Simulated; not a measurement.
Relaxed TiPbO3 (tetragonal-perovskite type, space group P4mm):

```
TiPbO3
1.0
    3.84192     0.00000     0.00000
    0.00000     3.84192     0.00000
    0.00000     0.00000     4.48707
Ti Pb O
1 1 3
Cartesian
  1.92096   1.92096   2.13163
  0.00000   0.00000   0.10595
  1.92096   1.92096   3.87285
  1.92096   0.00000   1.66967
  0.00000   1.92096   1.66967
```

Two-dimensional scan of atom 3 (O, nearest neighbour Ti at 1.741 Å; its periodic images, 3.8 Å or more away, move with it): u runs along (1.000, 0.000, 0.000), v along (0.000, 0.000, 1.000) (Cartesian). Cell and other atoms are fixed.

Calculation: r2SCAN (plane waves to 500 eV, PAW, scalar-relativistic). k mesh 7×7×6 (Γ-centred), Fermi-Dirac smearing 0.05 eV. Points where atoms come too close for the PAW data are left out (x in tables, blank in figures). Fu and Fv are the components of the force on the atom. Spin-orbit coupling is left out, though Pb is heavy. TiPbO3 is run without spin polarisation. TiPbO3 was relaxed with its symmetry unable to fall.

Question: Estimate the Fu (eV/Å) for all points of the grid u = -0.570, -0.285, 0.000, 0.285, 0.570 by v = -0.570, -0.285, 0.000, 0.285, 0.570.

Answer: Fu (eV/Å), with u across and v down:

```
v \ u   -0.570  -0.285  0.000  0.285  0.570
------  ------  ------  -----  -----  -----
-0.570       x       x      x      x      x
-0.285       x       x      x      x      x
0.000     2.55    1.10   0.00  -1.10  -2.55
0.285     2.76    1.28   0.00  -1.28  -2.76
0.570     3.03    1.33   0.00  -1.33  -3.03
```

(A displaced cell: forces are minus the slopes of the energy, force constants its curvatures, and phonons follow from these.)
